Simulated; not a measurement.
A short materials screen. At an interface, oxygen moves towards the element that binds it most strongly. Formation energy per oxygen atom ranks the binary oxides, and the reference for it cancels in every difference.

The yardstick is α-quartz SiO2. Reaction per O atom: the row's oxide plus the reference's other element gives the reference oxide plus the row's element.

Computed with a plane-wave PAW program, with an older set of its potentials. ΔH_f: r²SCAN, 0 K, against the elements in the same set-up, no fitted corrections; the partner's electronegativity: pymatgen's element table.

Not checked to be the ambient phase: Ti3O (P-31c, hP16). Spin–orbit coupling is left out unless named. No other phase of the formula is at hand at the same level beside Ti3O (P-31c, hP16). ΔH_f counts from the lowest computed solid of each element, oxygen or nitrogen as a molecular crystal: Mg (P6_3/mmc), O (C2/m, antiferromagnetic), Si (Fd-3m), Ti (P6/mmm, the ω phase, not the hcp phase usual at ambient conditions).

The figures follow from the printed values by these rules: energy per O = ΔH_f × atoms per O; reaction energy = reference − row (positive: the row is not reduced).

| crystal | ΔH_f (eV/atom) | atoms per O | electronegativity of the partner (Pauling) | energy per O (eV) | reaction energy (eV) |
|---|---|---|---|---|---|
| MgO (rock salt) | −2.943 | 2.000 | 1.31 | −5.886 | 1.40 |
| Ti3O (P-31c, hP16) | −1.512 | 4.000 | 1.54 | −6.048 | 1.56 |
| TiO2 (anatase) | −3.293 | 1.500 | 1.54 | −8.398 | 3.91 |
| α-quartz SiO2, reference | −2.991 | 1.500 | 1.90 | −4.487 | 0.00 |

### Question
A slip was made in one value of «energy per O (eV)» and carried on. Locate it and redo the row.

### Answer
The row of TiO2 shows −8.398. From its own inputs, energy per O: −3.293 × 1.500 = −4.940 eV. Carried on: reaction energy: (−4.487) − (−4.940) = 0.45 eV. The other rows agree with the rules.

With the correction: Ranking by reaction energy, most stable first: Ti3O (P-31c, hP16) (1.56 ± 0.16) ≈ MgO (1.40 ± 0.084), TiO2 (0.45 ± 0.065), α-quartz SiO2 (0.00 ± 0.065). The ± follows from allowances picked for this note (ΔH_f 0.04 eV/atom, 0.025 eV on the figure itself), carried to first order and added in quadrature, each row's own inputs moving alone; ≈ joins neighbours closer than their two ± added in quadrature. 3 of the 3 others clearly beat the reference on this figure.

Lower oxides of the row's element, ternary and intermetallic products and entropy are ignored and can undo a positive result. Uncorrected formation energies carry the functional's error for the molecule, which cancels in the reaction energy. Phases over 50 meV/atom above the lowest one at hand were not drawn (by r²SCAN where it compared them, else by the largest value; a layered or molecular lowest phase counts only with a dispersion term); other phases could lie lower still. Rows were sampled with a lean to familiar crystals, related or not, whatever their agreement with measurement; tables with many equal figures were not kept. Limits of the draw: ΔH_f under −0.1 eV/atom; for ΔH_f, runs without a dispersion term and no Mn. As a rule kept out of such tables: 4f compounds, open-shell compounds run without a Hubbard term, cells found unstable in the tests at hand, cells close to a higher symmetry, and runs set to a pressure or over 12 % in volume from the crystal's fullest run.
